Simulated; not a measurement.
Input and command of a calculation (plane waves; scalar-relativistic PAW potentials unless the input names others):

```yaml
crystal:
  lattice:
    - [0.0, 5.1059664538, 5.1059664538]
    - [5.1059664538, 0.0, 5.1059664538]
    - [5.1059664538, 5.1059664538, 0.0]
  atoms:
    - { symbol: K, position: [0.25, 0.25, 0.25] }
    - { symbol: K, position: [0.75, 0.75, 0.75] }
    - { symbol: K, position: [0.5, 0.5, 0.5] }
    - { symbol: Na, position: [0.0, 0.0, 0.0] }
basis:
  ecutwfc: 420
kpoints:
  mp_grid: { grid: [8, 8, 8] }
hamiltonian:
  xc: pbesol
  dispersion: d4
scf:
  occupations: { method: gaussian, width: 0.1 }
output:
  forces: true
  eigenvalues: true
  stress: true
```

```bash
dft run input.yaml --threads 1 --pin off --max-ram 1331MiB --backend cpu --events-out ev --progress --plain --runs-dir out
```

Abridged log:
```
Basis set: ecut = 420 eV, 5161 PW (Γ), exchange–correlation on 100×100×100 points (8 copies of the dense FFT grid, shifted against one another)
Bands: 22, of which v1, the nominal top of the filled ones, is band 18 counted from 1 (17 counted from 0)
Symmetry: 48 space group operations
k-points: 29 of 512
SCF iter   1: F=—  HF=-6024.035571 eV  |F-HF|=—  |Δ(HF+E_count)|=         —  Δρ=1.26e-3  dr2=4.21e-3  ethr=1.77e-3  ⟨swp⟩=6.3  Hψ=3321  notcnv=0
SCF iter   2: F=—  HF=-6024.034846 eV  |F-HF|=—  |Δ(HF+E_count)|=   7.25e-4  Δρ=6.05e-4  dr2=1.89e-3  ethr=1.17e-5  ⟨swp⟩=2.5  Hψ=1374  notcnv=0
SCF iter   3: F=—  HF=-6024.034365 eV  |F-HF|=—  |Δ(HF+E_count)|=   4.81e-4  Δρ=1.77e-4  dr2=4.27e-4  ethr=5.25e-6  ⟨swp⟩=3.0  Hψ=1025  notcnv=0
SCF iter   4: F=—  HF=-6024.034205 eV  |F-HF|=—  |Δ(HF+E_count)|=   1.60e-4  Δρ=9.00e-5  dr2=3.40e-5  ethr=1.19e-6  ⟨swp⟩=2.0  Hψ=691  notcnv=0
SCF iter   5: F=—  HF=-6024.034098 eV  |F-HF|=—  |Δ(HF+E_count)|=   1.07e-4  Δρ=2.16e-5  dr2=1.11e-6  ethr=9.45e-8  ⟨swp⟩=2.0  Hψ=1162  notcnv=0
SCF iter   6: F=-6024.034099 eV  HF=-6024.034099 eV  |F-HF|=5.50e-8  |Δ(HF+E_count)|=   3.53e-7  Δρ=4.11e-6  dr2=5.23e-8  ethr=2.78e-10  ⟨swp⟩=5.4  Hψ=3017  notcnv=0
WARN: dispersion: an atom stands within reach of a switch of its C6 between two reference coordination numbers of its element: through that C6 alone, e_disp changes by 0.025 eV or more while the distances to its neighbours run over a stretch of 0.05 Å that contains this geometry (sites counted from 0 in the run's list of atoms or, in a supercell that it derives, in that cell's: here a list of 4) — site 2 (K): coordination number 5.801 (about 5.48 to 6.12 with every neighbour 0.05 Å farther or nearer), switch near 6.112 between the references 0.774 (weight 1.00) and 11.450 (weight 0.00), e_disp ...
SCF 1 converged in 6 iterations: F = -6024.034099 eV  dr2 = 5.23e-8
SCF converged after 6 iterations
Free energy (F): -6024.034099 eV
Harris-Foulkes:  -6024.034099 eV  (|F-HF|=5.50e-8)
Internal energy: -6024.020072 eV  (E = F + TS)
E sigma→0 (E₀):  -6024.027086 eV
Entropy (-TS):   -0.014026 eV (-3.507 meV/atom)
Fermi energy:    1.575840 eV
  E_disp       = -0.160209  (pairwise vdW)
--- Forces (eV/Å), atoms counted from 1 ---
  atom   1  K      0.00000000     0.00000000     0.00000000
  atom   2  K      0.00000000     0.00000000     0.00000000
  atom   3  K      0.00000000     0.00000000     0.00000000
  atom   4  Na     0.00000000     0.00000000     0.00000000
--- Stress (GPa, compression-positive) ---
       -0.429457       0.000000       0.000000
        0.000000      -0.429457       0.000000
        0.000000       0.000000      -0.429457
  P = ⅓ Tr σ = -0.4295 GPa (-4.295 kbar)
```

Apart from outputs and empty bands, the input differs from a reference run on usual settings in hamiltonian.dispersion: not typed → "d4". The reference, at the same geometry (not necessarily relaxed), gave pressure -0.34 GPa, largest force 0.000 eV/Å, no gap on the mesh. This run converged in 6 SCF iterations (reference: 6) with an energy at zero smearing 40.05 meV/atom below the reference's (the Hamiltonian itself differs), pressure -0.43 GPa, largest force 0.000 eV/Å, no gap on the mesh.

Cost: two timed runs behind this (inputs of 4 atoms) took 17 s of wall time each, on one thread (processor not recorded). Of these: PBEsol single point, 17 s. The program was a development build.
